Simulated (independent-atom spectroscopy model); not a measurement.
Simulated without chemical shifts from Dirac-Slater cross sections, dipole angular factors and TPP-2M paths; analyser transmission is flat. The TPP-2M gap parameter is set to 0, which shortens the paths if the solid is an insulator. At this photon energy non-dipole terms are ignored and TPP-2M is extrapolated. Listed are full shells bound by more than 14 eV, with kinetic energy above 150 eV and area above 1 % of the strongest (a doublet is listed only if both partners pass the cuts on binding and kinetic energy, and then whole if its stronger partner passes 1 %); Auger lines and the 2s levels of N, O and F are left out, and shallow levels are bands in real solids. Conditions: photon energy 2984.3 eV, 45° between source and analyser; density 4.888 g/cm³.

Q: Every element of the compound shows at least one peak. Which elements are present, and in what ratio?

| binding energy (eV) | relative intensity |
| --- | --- |
| 66.2 | 14.6 |
| 68.0 | 7.7 |
| 110.8 | 12.6 |
| 162.5 | 10.2 |
| 163.6 | 5.2 |
| 230.9 | 21.4 |
| 852.7 | 98.0 |
| 870.0 | 51.4 |
| 1008.6 | 61.8 |
| 2472.0 | 100.0 |

In this model the signal per atom, relative to the largest, is 1.00 for the peak at 852.7, 0.766 for the peak at 2472.0.

A: Ni₃S₄. Assignments: 66.2 Ni 3p3/2, 68.0 Ni 3p1/2, 110.8 Ni 3s, 162.5 S 2p3/2, 163.6 S 2p1/2, 230.9 S 2s, 852.7 Ni 2p3/2, 870.0 Ni 2p1/2, 1008.6 Ni 2s, 2472.0 S 1s. Intensity over signal per atom gives Ni 98.0/1.00 ≈ 98, S 100.0/0.766 ≈ 130, in the ratio 3 : 4.
